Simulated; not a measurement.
Space group Fd-3m, origin choice 1 (No. 227); a = b = c = 5.535 Å, α = β = γ = 90.00°

```tsv
atom	site	symmetry	x	y	z
Mn	8a	-43m	0.0000	0.0000	0.0000
```

Question: Decompose the zone-centre vibrations into irreducible representations and say which are IR or Raman active.

Answer: Point group m-3m, 2 atoms in the primitive cell, 6 modes. Γ = T2g + T1u. Acoustic: T1u. IR active: none. Raman active: T2g. Silent: none. (Labels as in phonopy's character tables, standard setting.)

Question: State what symmetry allows for the dielectric, piezoelectric and elastic tensors.

Answer: 
| Item | Result |
|---|---|
| Point group | m-3m |
| Centre of inversion | yes |
| Chiral (Sohncke) group | no |
| Spontaneous polarisation | forbidden |
| Dielectric tensor | 1 independent; non-zero ε11, ε22, ε33 |
| Piezoelectric tensor | all zero |
| Elastic tensor | 3 independent; non-zero C11, C12, C13, C22, C23, C33, C44, C55, C66 |

(Cartesian frame: a along x, b in the xy plane; Voigt indices.)

Cell and atoms are relaxed ones (r2SCAN, magnetic, in a state not proven the lowest, no dispersion term). This is a model phase: the elements were set into a structure type, and it need not exist. Analysis: spglib and pymatgen, 0.01 Å.
